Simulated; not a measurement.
Q: Name crystals whose computed values (the unnamed program at the PBEsol level (PAW)) fall in these windows: B₀ by P(V) fit (GPa) 110 to 150; Θ_D (K) 390 to 540.

A: 

```
crystal                                         B₀ by P(V) fit (GPa)  Θ_D (K)
----------------------------------------------  --------------------  -------
YC, rock salt                                                    133      471
TiS, anti-NiAs type (Ti on 2c, S on 2a)                          143      540
Ti2SnC, P6_3/mmc (Ti on 4f, Sn on 2d, C on 2a)                   147      531
TiNF, I4_1md (Ti on 4a, N on 4a, F on 4a)                        127      527
TiAs, P6_3/mmc (Ti on 4f, As on 2a, As on 2d)                    130      462
```
Others may fit too.

Built on a structure type that need not be the filed one of that space group: YC, rock salt. Standing as an ambient phase not checked: YC, rock salt; TiS, anti-NiAs type (Ti on 2c, S on 2a); Ti2SnC, P6_3/mmc (Ti on 4f, Sn on 2d, C on 2a); TiNF, I4_1md (Ti on 4a, N on 4a, F on 4a); TiAs, P6_3/mmc (Ti on 4f, As on 2a, As on 2d). All cells were relaxed under the symmetry of their starts (and spin orders); stability against distortions was not tested throughout. Rows with no word on spin ran without spin polarisation. Spin–orbit coupling is left out wherever it is not named.

Potentials: the later of the program's two PAW sets.
